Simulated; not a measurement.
HfAs$_{4}$Si$_{2}$:
```xyz
7
Lattice="3.7777 0.0000 0.0000 -1.8888 3.2716 0.0000 0.0000 0.0000 46.0000" Properties=species:S:1:pos:R:3 pbc="T T F"
As     0.0000     2.1811    18.0568
Si     1.8888     1.0905    19.1097
As     1.8888     1.0905    21.4408
Hf     0.0000     0.0000    23.0000
As     0.0000     2.1811    24.5592
Si     0.0000     2.1811    26.8903
As     1.8888     1.0905    27.9432
```
The layer is periodic in x and y and isolated along z.

Relaxed with PBE.

Question: All from DFT-PBE with PAW potentials, unless another level is named. Give the highest zone-centre frequency.

Answer: 442 cm⁻¹.

Question: Next, the dynamical stability at Γ?

Answer: no clearly imaginary mode.

Space group P-3m1 (MA2Z4 (octahedral core, outer Z over the far inner Z)-type). The layer was typed in or built on a layer type; whether it exists free-standing was not checked. Symmetry was held in the PBE relaxation. The run is not spin-polarised. As this level gives no gap, phonon frequencies hold no LO–TO term and depend on the k-mesh and smearing (Fermi–Dirac, 0.1 eV here). Spin–orbit coupling is left out wherever it is not named.

Potentials: the later of the program's two PAW sets.
